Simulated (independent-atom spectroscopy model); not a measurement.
**Ion backscattering of Ba₃Bi₂RuO₉**

Material: Ba₃Bi₂RuO₉, density 7.337 g/cm³ (from a DFT-relaxed cell). Simulated ion backscattering from a thin film (Rutherford cross sections with L'Ecuyer screening, mean atomic weights, no energy loss or resonances); ideal resolution, and atoms about as light as the ion give no peak.

Conditions: 0.3 MeV ¹H ions, scattering angle 120°.

```
energy (keV)  assignment  relative intensity  kinematic factor  cross section (b/sr)
       248.3           O                 4.4            0.8277                  1.63
       291.2          Ru                14.6            0.9705                  48.3
       293.5          Ba                70.0            0.9782                  77.4
       295.7          Bi               100.0            0.9856                   166
```

Q: How do the shares of the listed intensity compare with the atomic fractions?

A: Bi: 52.9 % of the intensity, 13.3 % of the atoms; Ba: 37.1 % of the intensity, 20.0 % of the atoms; Ru: 7.7 % of the intensity, 6.7 % of the atoms; O: 2.3 % of the intensity, 60.0 % of the atoms. The Rutherford cross section grows roughly as Z².
